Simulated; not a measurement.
PbI₂ in space group R-3m (No. 166; Pb on 3a, Pb on 3b, I on 6c, I on 6c), PBE (plane waves, PAW). The conduction-band minimum lies at Γ, with 1 equivalent valley. Second derivatives d²E/dk² of the lowest band at one valley (eV·Å²), along Cartesian directions:

| direction | d²E/dk² |
|---|---|
| [100] | 28.54 |
| [010] | 28.54 |
| [001] | 3.569 |
| [110] | 28.54 |
| [101] | 16.06 |
| [011] | 16.06 |

**Question.** Find the principal effective masses, the density-of-states mass and the conductivity mass.

**Answer.** Off-diagonal terms follow from H_xy = H[110] − (H_xx + H_yy)/2, and m*/mₑ = 7.620 eV·Å² over each eigenvalue: 0.27, 0.27, 2.1. One valley's DOS mass (m₁m₂m₃)^(1/3) = 0.53, conductivity mass 3/(Σ 1/mᵢ) = 0.38 mₑ.

**Question.** What effective density of states Nc follows at 300 K for parabolic valleys?

**Answer.** Nc = 2.509e19 × 1 × (0.53)^(3/2) ≈ 9.7e18 cm⁻³.

The first step of the workflow began from a Materials Project structure, measured or hypothetical; the Crystallography Open Database files this formula in space group No. 166, but the cells were not matched. It is not the phase usual at ambient conditions (space group No. 164). The cell was relaxed with PBE under the symmetry of its start; whether a distortion lowers the energy is not shown. A crystal of weakly bound layers computed without a dispersion correction: the cell and the soft elastic constants depend strongly on that. Spin–orbit coupling is left out wherever it is not named.

Potentials: the later of the program's two PAW sets.

Edges and masses are those of Kohn–Sham bands, whose gap is no quasiparticle gap.
